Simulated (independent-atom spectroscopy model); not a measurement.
# X-ray reflectivity of MgF₂ / Ru / Hf / SrTiO₃

Calculated: specular X-ray reflectivity by Parratt recursion with Névot-Croce roughness and Henke factors; no beam divergence or background; θ is the grazing angle of incidence, not 2θ. Photon energy 6930.3 eV; layers from the top.

```
 layer  density (g/cm³)  thickness (nm)  roughness of its top (nm)
  MgF₂             3.09            49.4                       0.51
    Ru            11.63            32.1                        0.6
    Hf            11.49              12                       0.54
SrTiO₃             5.12       substrate                       0.55
```

| θ (°) | log₁₀ R |
| --- | --- |
| 0.06 | 0.00 |
| 0.07 | 0.00 |
| 0.08 | 0.00 |
| 0.09 | 0.00 |
| 0.1 | 0.00 |
| 0.11 | 0.00 |
| 0.12 | -0.01 |
| 0.13 | -0.01 |
| 0.14 | -0.01 |
| 0.15 | -0.01 |
| 0.16 | -0.01 |
| 0.17 | -0.01 |
| 0.18 | -0.01 |
| 0.19 | -0.01 |
| 0.2 | -0.01 |
| 0.21 | -0.01 |
| 0.22 | -0.01 |
| 0.23 | -0.01 |
| 0.24 | -0.02 |
| 0.25 | -0.02 |
| 0.26 | -0.02 |
| 0.27 | -0.03 |
| 0.28 | -0.04 |
| 0.29 | -0.06 |
| 0.3 | -0.18 |
| 0.31 | -0.70 |
| 0.32 | -0.13 |
| 0.33 | -0.12 |
| 0.34 | -0.23 |
| 0.35 | -0.40 |
| 0.36 | -0.23 |
| 0.37 | -0.14 |
| 0.38 | -0.13 |
| 0.39 | -0.16 |
| 0.4 | -0.24 |
| 0.41 | -0.29 |
| 0.42 | -0.25 |
| 0.43 | -0.19 |
| 0.44 | -0.17 |
| 0.45 | -0.18 |
| 0.46 | -0.22 |
| 0.47 | -0.28 |
| 0.48 | -0.33 |
| 0.49 | -0.33 |
| 0.5 | -0.30 |
| 0.51 | -0.29 |
| 0.52 | -0.32 |
| 0.53 | -0.41 |
| 0.54 | -0.55 |
| 0.55 | -0.74 |

The reflectivity stays below one half from 0.52° on. Away from its ends the grid shows 4 minima deeper than 0.02 in log₁₀ R, and log₁₀ R is -0.7 at 0.55°.
